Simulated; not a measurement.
CsPbF₃ (cubic perovskite, Pm-3m) at seven volumes, DFT-PBE with PAW potentials, scaled uniformly. One row is withheld.

| V (Å³/atom) | P (GPa) | gap on the k-mesh (eV) |
|---|---|---|
| 21.490 | 4.61 | 2.56 |
| 22.199 | 2.80 | 2.71 |
| 22.907 | 1.28 | 2.84 |
| 23.616 | 0.00 | 2.96 |
| 24.324 | ? | ? |
| 25.033 | -1.97 | 3.16 |
| 25.741 | -2.73 | 3.24 |

**Question.** Fit the shown pressures and predict the withheld one.

**Answer.** P = (3/2)B₀(x^(7/2) − x^(5/2))[1 + (3/4)(B′ − 4)(x − 1)] with x = (V₀/V)^(2/3). Least squares on the six rows gives V₀ = 23.618 Å³/atom, B₀ = 38.9 GPa, B′ = 4.79. At V = 24.324, x = 0.9806 and P = -1.07 GPa. The run itself gave -1.07 GPa.

**Question.** Do the same for the gap.

**Answer.** A parabola in y = ln(V/V₀) gives E_g = 2.96 + (3.7)y + (-5)y² eV; at y = 0.0295 that is 3.07 eV. The run gave 3.07 eV.

The workflow started from a Materials Project entry (that database holds measured and hypothetical structures alike); the Crystallography Open Database files this formula in space group No. 221, but the cells were not matched. Its standing as an ambient phase is unchecked. The PBE relaxation kept the symmetry of its start; whether a distortion lowers the energy is not shown. Spin–orbit coupling is left out wherever it is not named.

Potentials: the later of the program's two PAW sets.
